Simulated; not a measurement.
ZrC (rock salt), relaxed and computed with several functionals (plane waves, PAW).

```
functional  a (Å)  ΔH_f (eV/atom)  B₀ by P(V) fit (GPa)  K_Hill (GPa)  G_Hill (GPa)  highest Γ mode, no LO–TO term (cm⁻¹)  Θ_D (K)
----------  -----  --------------  --------------------  ------------  ------------  ------------------------------------  -------
PBEsol      4.669           -0.92                   236           236           171                                   444      710
r²SCAN        [?]             [?]                   [?]           [?]           [?]                                   [?]      [?]
PBE         4.708           -0.86                   222           223           163                                   421      695
LDA         4.641           -0.92                   247           247           177                                   451      720
```

**Question.** What belongs in the gaps?

**Answer.** 
- r²SCAN, a (Å): 4.711
- r²SCAN, ΔH_f (eV/atom): -1.01
- r²SCAN, B₀ by P(V) fit (GPa): 230
- r²SCAN, K_Hill (GPa): 230
- r²SCAN, G_Hill (GPa): 172
- r²SCAN, highest Γ mode, no LO–TO term (cm⁻¹): 407
- r²SCAN, Θ_D (K): 714

All cells were relaxed under the symmetry of their starts (and spin orders); stability against distortions was not tested throughout. Rows with no word on spin ran without spin polarisation. Scalar-relativistic: spin–orbit coupling is off unless named, which matters more the heavier the elements.

Potentials: the later of the program's two PAW sets.

The program is a plane-wave DFT code.

Formation energies count from the lowest solids of the elements computed at the same level, not from gases.
